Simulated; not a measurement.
A run. Input:

Input:
```yaml
crystal:
  lattice:
    - [4.9543438649, 2.8491118341, 0.0]
    - [-4.9543438649, 2.8491118341, 0.0]
    - [-3.1070305846, 0.0, 4.9396632197]
  atoms:
    - { symbol: Ga, position: [0.1750746055, 0.0070217712, 0.5121783422] }
    - { symbol: Ga, position: [0.9929782288, 0.8249253945, 0.0121783422] }
    - { symbol: Ga, position: [0.8088411592, 0.3219251113, 0.5078509859] }
    - { symbol: Ga, position: [0.6780748887, 0.1911588408, 0.0078509859] }
    - { symbol: O, position: [0.3005677664, 0.964863706, 0.8842694672] }
    - { symbol: O, position: [0.035136294, 0.6994322336, 0.3842694672] }
    - { symbol: O, position: [0.8775060304, 0.1285282353, 0.8739691202] }
    - { symbol: O, position: [0.8714717647, 0.1224939696, 0.3739691202] }
    - { symbol: O, position: [0.736944346, 0.5596150838, 0.8467720844] }
    - { symbol: O, position: [0.4403849162, 0.263055654, 0.3467720844] }
kpoints:
  mp_grid: { grid: [6, 6, 6] }
hamiltonian:
  xc: r2scan
  pseudopotentials: { paw: { folder: ./paw }, kind: paw }
scf:
  occupations: { method: gaussian, width: 0.01 }
relax:
  f_tol: 0.002
  max_steps: 60
  cell: { stress_tol: 0.015 }
output: { eigenvalues: true }
```

Output (shortened):

```
Pseudopotential: Ga, paw, valence charge 13
Pseudopotential: O, paw, valence charge 6
Functional definition: r2SCAN
Crystal: 10 atoms, lattice volume = 139.451 Å³
Basis set: ecut = 500 eV, 3553 PW (Γ), exchange–correlation on 180×180×180 points (64 copies of the dense FFT grid, shifted against one another)
Bands: 54, of which v1, the nominal top of the filled ones, is band 44 counted from 1 (43 counted from 0)
Symmetry: 2 space group operations
Space group: Cc (ITA 9), of the structure as read, at distance tolerance 5.2e-5 Å
k-points: 68 of 216 (time reversal used)
SCF iter   1: F=—  HF=-18579.197323 eV  |F-HF|=—  |Δ(HF+E_count)|=         —  Δρ=1.15e-1  dr2=9.94e0  dr2_τ=7.18e-1  ethr=3.10e-3  ⟨swp⟩=6.0  Hψ=13015  notcnv=0  defer=1
preconditioner: auto → Resta (q_TF=auto, 2.527 Å⁻¹)
SCF iter   2: F=—  HF=-18576.873140 eV  |F-HF|=—  |Δ(HF+E_count)|=    2.32e0  Δρ=5.08e-2  dr2=1.84e0  dr2_τ=9.43e-2  ethr=3.10e-3  ⟨swp⟩=2.2  Hψ=7600  notcnv=0  defer=360
SCF iter   3: F=—  HF=-18576.600464 eV  |F-HF|=—  |Δ(HF+E_count)|=   2.73e-1  Δρ=1.57e-2  dr2=2.99e-1  dr2_τ=1.70e-2  ethr=2.09e-3  ⟨swp⟩=3.0  Hψ=6216  notcnv=0  defer=360
SCF iter   4: F=—  HF=-18576.540089 eV  |F-HF|=—  |Δ(HF+E_count)|=   6.04e-2  Δρ=4.63e-3  dr2=2.34e-2  dr2_τ=1.26e-3  ethr=3.40e-4  ⟨swp⟩=2.7  Hψ=6428  notcnv=0  defer=360
SCF iter   5: F=—  HF=-18576.557090 eV  |F-HF|=—  |Δ(HF+E_count)|=   1.70e-2  Δρ=3.38e-3  dr2=1.20e-2  dr2_τ=1.42e-3  ethr=2.66e-5  ⟨swp⟩=2.2  Hψ=7607  notcnv=0  defer=366
SCF iter   6: F=—  HF=-18576.556033 eV  |F-HF|=—  |Δ(HF+E_count)|=   1.06e-3  Δρ=5.03e-4  dr2=3.29e-4  dr2_τ=9.73e-6  ethr=1.36e-5  ⟨swp⟩=2.6  Hψ=6190  notcnv=0  defer=366
SCF iter   7: F=—  HF=-18576.556391 eV  |F-HF|=—  |Δ(HF+E_count)|=   3.57e-4  Δρ=2.72e-4  dr2=8.29e-5  dr2_τ=6.62e-6  ethr=3.74e-7  ⟨swp⟩=2.0  Hψ=6612  notcnv=0  defer=366
SCF iter   8: F=—  HF=-18576.556366 eV  |F-HF|=—  |Δ(HF+E_count)|=   2.50e-5  Δρ=1.33e-4  dr2=2.41e-5  dr2_τ=1.26e-6  ethr=9.42e-8  ⟨swp⟩=2.0  Hψ=6030  notcnv=0  defer=366
SCF iter  11: F=-18576.556371 eV  HF=-18576.556371 eV  |F-HF|=4.00e-8  |Δ(HF+E_count)|=   1.76e-9  Δρ=8.08e-6  dr2=7.17e-8  dr2_τ=8.73e-9  ethr=1.14e-10  ⟨swp⟩=11.2  Hψ=17069  notcnv=0
SCF 1 converged in 11 iterations: F = -18576.556371 eV  dr2 = 7.17e-8
relax step   1: F+E_penalty+E_count = -18576.55637103 eV  Δ(F+E_penalty+E_count) = +0.000e0 eV  max|allowed force component| = 1.539e-3 eV/Å  Δτ_max = 0.0000 Å  P = +0.026 GPa  Ω = 139.451 Å³  (11 SCF iters, dr2 threshold 1.00e-7 eV, accepted)
Crystal: 10 atoms, lattice volume = 139.479 Å³
iter 1 solved again at ethr=2.23e-9 eV; its pass at ethr=3.10e-3 eV (dr2=1.97e-6 eV) is discarded
SCF iter   1: F=—  HF=-18576.556352 eV  |F-HF|=—  |Δ(HF+E_count)|=         —  Δρ=6.17e-5  dr2=2.07e-6  dr2_τ=2.44e-5  ethr=2.23e-9  ⟨swp⟩=2.0  Hψ=13879  notcnv=0
preconditioner: auto → Resta (q_TF=auto, 2.527 Å⁻¹)
SCF iter   2: F=—  HF=-18576.556356 eV  |F-HF|=—  |Δ(HF+E_count)|=   4.47e-6  Δρ=3.07e-5  dr2=6.39e-7  dr2_τ=3.18e-8  ethr=2.23e-9  ⟨swp⟩=2.0  Hψ=6664  notcnv=0
SCF iter   3: F=—  HF=-18576.556357 eV  |F-HF|=—  |Δ(HF+E_count)|=   2.64e-8  Δρ=1.18e-5  dr2=1.29e-7  dr2_τ=1.73e-8  ethr=7.26e-10  ⟨swp⟩=2.6  Hψ=6559  notcnv=0
SCF iter   4: F=—  HF=-18576.556357 eV  |F-HF|=—  |Δ(HF+E_count)|=  3.64e-10  Δρ=3.46e-6  dr2=1.21e-8  dr2_τ=1.01e-9  ethr=1.47e-10  ⟨swp⟩=2.0  Hψ=6256  notcnv=0
SCF iter   5: F=-18576.556357 eV  HF=-18576.556357 eV  |F-HF|=8.91e-10  |Δ(HF+E_count)|=   1.21e-8  Δρ=1.07e-6  dr2=1.51e-9  dr2_τ=8.06e-11  ethr=3.32e-12  ⟨swp⟩=4.0  Hψ=12690  notcnv=0
SCF 2 converged in 5 iterations: F = -18576.556357 eV  dr2 = 1.51e-9
relax step   2: F+E_penalty+E_count = -18576.55635651 eV  Δ(F+E_penalty+E_count) = +1.452e-5 eV  max|allowed force component| = 1.540e-3 eV/Å  Δτ_max = 0.0004 Å  P = +0.010 GPa  Ω = 139.479 Å³  energy of the carried Pulay correction = -2.051e-5 eV  (5 SCF …
Crystal: 10 atoms, lattice volume = 139.479 Å³
iter 1 solved again at ethr=4.67e-8 eV; its pass at ethr=3.10e-3 eV (dr2=4.11e-5 eV) is discarded
SCF iter   1: F=—  HF=-18576.556394 eV  |F-HF|=—  |Δ(HF+E_count)|=         —  Δρ=5.09e-6  dr2=2.57e-9  dr2_τ=6.06e-10  ethr=4.67e-8  ⟨swp⟩=3.4  Hψ=24415  notcnv=0
preconditioner: auto → Resta (q_TF=auto, 2.527 Å⁻¹)
SCF iter   2: F=—  HF=-18576.556383 eV  |F-HF|=—  |Δ(HF+E_count)|=   1.05e-5  Δρ=2.66e-6  dr2=1.14e-9  dr2_τ=3.70e-9  ethr=2.92e-12  ⟨swp⟩=2.9  Hψ=7433  notcnv=0
SCF iter   3: F=—  HF=-18576.556383 eV  |F-HF|=—  |Δ(HF+E_count)|=   6.28e-8  Δρ=7.68e-7  dr2=2.64e-10  dr2_τ=2.61e-10  ethr=1.30e-12  ⟨swp⟩=2.0  Hψ=6132  notcnv=0
SCF iter   4: F=—  HF=-18576.556383 eV  |F-HF|=—  |Δ(HF+E_count)|=   3.94e-9  Δρ=2.13e-7  dr2=2.91e-11  dr2_τ=1.99e-11  ethr=1.00e-12  ⟨swp⟩=2.8  Hψ=6420  notcnv=0
SCF iter   5: F=-18576.556383 eV  HF=-18576.556383 eV  |F-HF|=7.28e-12  |Δ(HF+E_count)|=  2.73e-10  Δρ=6.43e-8  dr2=4.64e-12  dr2_τ=1.28e-12  ethr=1.00e-12  ⟨swp⟩=5.0  Hψ=15318  notcnv=0
SCF 3 converged in 5 iterations: F = -18576.556383 eV  dr2 = 4.64e-12
relax step   3: F+E_penalty+E_count = -18576.55638343 eV  Δ(F+E_penalty+E_count) = -2.692e-5 eV  max|allowed force component| = 1.550e-3 eV/Å  Δτ_max = 0.0000 Å  P = +0.010 GPa  Ω = 139.479 Å³  stress off target by 1.29e-2 GPa  SCF on the basis re-selected at …
basis re-selected at this cell: Δ(F+E_penalty+E_count) = -2.692e-5 eV, ΔP =  0.000 GPa vs the last step
the relaxation is at rest under the 2 symmetry operations that the run kept from its start: a minimum is not shown …
SCF converged after 5 iterations
Stability not checked: this state was not tested for a lower state beside it, because too few of the mixer's solves of this state at the end of the SCF gave a …
Free energy (F): -18576.556383 eV
Harris-Foulkes:  -18576.556383 eV  (|F-HF|=7.28e-12)
Internal energy: -18576.556383 eV  (E = F + TS)
E sigma→0 (E₀):  -18576.556383 eV
Fermi energy:    5.372839 eV
--- Per-component energies (eV) ---
  E_band       = -491.623960
  E_kinetic    = 1461.607683
  E_local      = -9772.008688  (includes V_loc(G=0)·N_el)
  E_nonlocal   = -28.976946
  E_hartree    = 5326.276451
  E_xc         = -648.945266
  E_vxc        = -835.038933  (∫ρ·V_xc dr)
  E_paw        = -9051.362750  (= ΣΔE_a)
  E_vpaw       = -2021.236921  (= ΣTr[D̂ρ^β])
  E_aug_tail   = 0.001802  (compensation charges beyond the density's cutoff)
  E_vtau       = 51.475137  (kinetic-family band-sum trace: ∫τ·v_τ [+ j·A + Jᵃ·Aᵃ] dr)
  E_ewald      = -5860.344762
  E_core_change = -2.803908  (= ΣΔE_core)
  E_smearing   =  0.000000  (= −TS)
  E_closure    = 0.000000  (closes the sum)
  Σ components = -18576.556383   (vs F -18576.556383, Δ=0.00e0)
  [band-id]    e_kinetic+e_local+e_nonlocal+2·e_hartree+e_vxc+e_vpaw+e_augmentation_tail+e_vtau = -491.623965   (vs E_band -491.623960, Δ=-4.33e-6)
--- Forces (eV/Å), atoms counted from 1 ---
  atom   1  Ga     0.00042330     0.00008794    -0.00109872
  atom   2  Ga     0.00042330    -0.00008794    -0.00109872
  atom   3  Ga    -0.00017600    -0.00000191    -0.00154919
  atom   4  Ga    -0.00017600     0.00000191    -0.00154919
  atom   5  O     -0.00049403     0.00070816     0.00080442
  atom   6  O     -0.00049403    -0.00070816     0.00080442
  atom   7  O     -0.00037297    -0.00046836     0.00077940
  atom   8  O     -0.00037297     0.00046836     0.00077940
  atom   9  O      0.00062229     0.00000182     0.00107040
  atom  10  O      0.00062229    -0.00000182     0.00107040
  max |Σ_I F_I| component: 1.26e-5 eV/Å
--- Stress (GPa, compression-positive) ---
        0.012927       0.000000       0.000363
        0.000000       0.010669       0.000000
        0.000386       0.000000       0.005655
  P = ⅓ Tr σ = 0.0098 GPa (0.098 kbar)
--- Band table (eV; the first three rows and the last of 68) ---
  k-point 0: bands = ["-15.6739", "-15.0101", "-14.9424", "-14.8993", "-13.7350", "-13.6869", "-9.4096", "-9.3368", "-9.3186", "-9.2953", "-9.2450", "-9.1807", "-9.1711", "-9.0581", "-9.0540", "-9.0257", "-9.0189", "-8.9892", "-8.9779", "-8.9455", "-8.9280", …
  k-point 1: bands = ["-15.6258", "-15.0387", "-14.9447", "-14.9183", "-13.7344", "-13.6935", "-9.4039", "-9.3421", "-9.3068", "-9.2906", "-9.2468", "-9.1754", "-9.1724", "-9.0621", "-9.0534", "-9.0265", "-9.0214", "-8.9805", "-8.9724", "-8.9552", "-8.9217", …
  k-point 2: bands = ["-15.4946", "-15.1461", "-14.9492", "-14.9419", "-13.7313", "-13.7086", "-9.3924", "-9.3574", "-9.2806", "-9.2685", "-9.2423", "-9.1713", "-9.1641", "-9.0759", "-9.0551", "-9.0285", "-9.0243", "-8.9898", "-8.9621", "-8.9531", "-8.9225", …
  k-point 67: bands = ["-15.3024", "-15.3024", "-14.9539", "-14.9539", "-13.7312", "-13.7312", "-9.3098", "-9.3098", "-9.2875", "-9.2875", "-9.1851", "-9.1851", "-9.1220", "-9.1220", "-9.0464", "-9.0464", "-9.0188", "-9.0188", "-8.9283", "-8.9283", "-8.9065", …
--- Relaxed structure (2 steps of the walk, 2 accepted, 1 SCFs on fresh bases) ---
  F+E_penalty+E_count = -18576.55638343 eV   max|allowed force component| = 1.550e-3 eV/Å   (the final SCF, on the basis selected at the relaxed cell)
  cell:  # Å, volume = 139.4788 Å³
    - [4.9549816797427075, 2.8493851355266364, 0.00029639692611484224]
    - [-4.9549816797427075, 2.8493851355266364, -0.00029639692611484224]
    - [-3.107135060438447, 0.0, 4.9393375536202155]
  atoms:
    - { symbol: Ga, position: [0.17505692809376122, 0.007027039593176326, 0.512170072143408] }
    - { symbol: Ga, position: [0.9929729604068237, 0.8249430719062388, 0.012170072143408069] }
    - { symbol: Ga, position: [0.8088289211127725, 0.32191257209810004, 0.5078369315858658] }
    - { symbol: Ga, position: [0.6780874279019, 0.19117107888722754, 0.007836931585865783] }
    - { symbol: O, position: [0.3005760657287769, 0.9649298057091089, 0.8842758232327804] }
    - { symbol: O, position: [0.03507019429089085, 0.6994239342712231, 0.3842758232327804] }
    - { symbol: O, position: [0.8774706092717688, 0.1284915378551849, 0.8739609280399228] }
    - { symbol: O, position: [0.8715084621448153, 0.12252939072823103, 0.373960928039923] }
    - { symbol: O, position: [0.7370128628848736, 0.5596044319363835, 0.8467962448980224] }
    - { symbol: O, position: [0.4403955680636166, 0.2629871371151264, 0.3467962448980227] }
```

Cost: roughly 8 core-minutes on shared cores.

The start of the workflow was typed in or built on a structure type; neither database checked (COD, Materials Project) lists it. It is a hypothetical polymorph of Ga2O3, not the phase stable at ambient conditions (β-Ga2O3, space group No. 12). Symmetry was held in the r²SCAN relaxation; its stability against distortions is not shown here. Scalar-relativistic: spin–orbit coupling is off unless named, which matters more the heavier the elements.

Potentials: the earlier of the program's two PAW sets. The files were generated under PBE; for other functionals the program regenerates the frozen cores, and for LDA and PBEsol the local potential too.

The program is a plane-wave DFT code.
